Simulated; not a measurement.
Mo2C in space group Pbcn (No. 60; Mo on 8d, C on 4c) at seven volumes, PBEsol in a plane-wave PAW code, shape and atoms relaxed at each. One row is withheld.

```csv
V (Å³/atom),P (GPa)
11.097,36.60
11.463,22.40
11.828,10.30
12.194,0.00
12.560,?
12.926,-16.10
13.292,-22.12
```

Q: Fit the shown pressures and predict the withheld one.

A: P = (3/2)B₀(x^(7/2) − x^(5/2))[1 + (3/4)(B′ − 4)(x − 1)] with x = (V₀/V)^(2/3). Least squares on the six rows gives V₀ = 12.195 Å³/atom, B₀ = 313 GPa, B′ = 4.54. At V = 12.560, x = 0.9805 and P = -8.63 GPa. The run itself gave -8.75 GPa.

The first step of the workflow began from a Materials Project structure, measured or hypothetical; the Crystallography Open Database files this formula in space group No. 60, but the cells were not matched. Whether it is the stable phase at ambient conditions was not checked. Symmetry was held in the PBEsol relaxation; of distortions, only those at the zone centre were tested. No spin polarisation was allowed.

Potentials: the earlier of the program's two PAW sets. The files were generated under PBE; for other functionals the program regenerates the frozen cores, and for LDA and PBEsol the local potential too.
